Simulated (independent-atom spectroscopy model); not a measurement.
Simulated ion backscattering from a thin film (Rutherford cross sections with L'Ecuyer screening, mean atomic weights, no energy loss or resonances); ideal resolution, and atoms about as light as the ion give no peak. Conditions: 2 MeV ⁴He ions, scattering angle 165°.

Task: Which composition gives this spectrum?

```
energy (keV)  relative intensity
        1595                38.2
        1683                23.9
        1841               100.0
```

In this model the signal per atom, relative to the largest, is 0.167 for the peak at 1595, 0.279 for the peak at 1683, 1.00 for the peak at 1841.

A. Zr₁₂Ga₁₅Os₇
B. Zr₁₂Ga₁₆Os₇
C. Zr₁₂Ga₁₄Os₉
D. Zr₆Ga₁₆Os₇

Result: D. Assignments: 1595 Ga, 1683 Zr, 1841 Os. Intensity over signal per atom gives Ga 38.2/0.167 ≈ 230, Zr 23.9/0.279 ≈ 86, Os 100.0/1.00 ≈ 100, in the ratio 16 : 6 : 7.
